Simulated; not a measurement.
Si3Ru2 (Pbcn), relaxed with PBE (plane waves, PAW): a = 11.131 Å, b = 9.005 Å, c = 5.567 Å, α = β = γ = 90.00°.

| Property | Value |
|---|---|
| gap (eV) | 0.55 |
| ΔH_f (eV/atom) | -0.62 |

**Question.** The same phase is relaxed and computed with r²SCAN in the same code. What are the cell and these values now?

**Answer.** a = 11.0846 Å, b = 8.9460 Å, c = 5.5367 Å, α = 90.00°, β = 90.00°, γ = 90.00°.

- gap (eV): 0.66
- ΔH_f (eV/atom): -0.63

Standing as an ambient phase not checked: Si3Ru2, Pbcn (Pearson symbol oP40). All cells were relaxed under the symmetry of their starts (and spin orders); stability against distortions was not tested throughout. Rows with no word on spin ran without spin polarisation. Spin–orbit coupling is left out wherever it is not named.

Potentials: the later of the program's two PAW sets.

The program is a plane-wave DFT code.

Formation energies count from the lowest solids of the elements computed at the same level, not from gases.
